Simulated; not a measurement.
Bulk modulus and its pressure derivative give the pressure that a small compression needs; a soft, simple solid makes a sensitive pressure gauge, a stiff one a good anvil or seat.

Si serves as the reference. Hydrostatic compression by 2 % of the volume (V₀/V = 1.0204), no change of phase.

Where the numbers come from: B₀, B₀′: r²SCAN, Birch–Murnaghan fit of energy against volume; volume per atom: r²SCAN, relaxed cell.

Runs started from generated or typed cells of the structure named: Si. Not checked to be the ambient phase: Be5Au (F-43m, cF24); ZrCu5 (F-43m, cF24); CaAu5 (F-43m, cF24). Spin–orbit coupling is left out unless named.

Model: linear estimate = B₀ × compression; P = (B₀/B₀′)[(V₀/V)^B₀′ − 1]; modulus under load = B₀ + B₀′P; relative pressure = P/P_ref.

```csv
crystal,B₀ (GPa),B₀′,V (Å³/atom),linear estimate (GPa),Murnaghan pressure (GPa),modulus there (GPa),pressure (relative)
"Be5Au (F-43m, cF24)",145,3.9,9.44,2.9,3.047,157,1.49
"ZrCu5 (F-43m, cF24)",155,4.7,13.24,3.1,3.284,170,1.61
"CaAu5 (F-43m, cF24)",113,5.5,19.73,2.3,2.414,126,2.0
"Si (diamond type), reference",96.8,4.2,20.17,1.9,2.040,105,1.00
```

### Question
Check the column «pressure (relative)» against the rules: one row is wrong. Find and correct it.

### Answer
The row of CaAu5 (F-43m, cF24) shows 2.0. From its own inputs, relative pressure: 2.414/2.040 = 1.18. The other rows agree with the rules.

With the correction: Ranking by relative pressure, highest first: ZrCu5 (F-43m, cF24) (1.61 ± 0.081), Be5Au (F-43m, cF24) (1.49 ± 0.075), CaAu5 (F-43m, cF24) (1.18 ± 0.059), Si (1.00 ± 0.050). The ± follows from allowances picked for this note (B₀ 5 %, B₀′ 0.4), carried to first order and added in quadrature, each row's own inputs moving alone; ≈ joins neighbours closer than their two ± added in quadrature.

B₀′ is the least certain number of such a fit, often by half a unit. Where several phases of a formula are at hand, those over 0.1 eV/atom above the lowest were not drawn (by r²SCAN where it compared them, else by the largest value; a layered or molecular lowest phase counts only with a dispersion term); other phases could lie lower still. Rows were sampled with a lean to familiar crystals, related or not, whatever their agreement with measurement; tables with many equal figures were not kept. Limits of the draw: no layered crystals, B₀′ of 2 to 8; no unfamiliar magnets, and cubic perovskites only if shown or known to be stable. As a rule kept out of such tables: 4f compounds, open-shell compounds run without a Hubbard term, cells found unstable in the tests at hand, cells close to a higher symmetry, and runs set to a pressure or over 12 % in volume from the crystal's fullest run.
